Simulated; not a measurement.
With r²SCAN+D4 in a plane-wave PAW code, Co in the fcc (Cu type) structure (Fm-3m) relaxes to a = 3.502 Å. Co has 12 nearest neighbours from 2.48 Å (cuboctahedral).

Electronic character: metallic (no gap). The magnetic state found is ferromagnetic. The net moment is 1.83 μB per atom.

This is a known high-temperature phase of the composition, computed here at zero pressure and temperature. The cell was relaxed with r²SCAN+D4 under the symmetry of its start; its stability against distortions is not shown here. Magnetic state: ferromagnetic, chosen from 3 collinear starts compared on coarse meshes (ties went to the first, and starts can fall back to one state), not a proven ground state. Other orbital occupations within this spin state were not tried. For itinerant 3d metals, meta-GGAs of the SCAN family and hybrids are commonly reported to give too large moments. The pairwise dispersion correction was not fitted to metals.

Potentials: the earlier of the program's two PAW sets. The files were generated under PBE; for other functionals the program regenerates the frozen cores, and for LDA and PBEsol the local potential too.
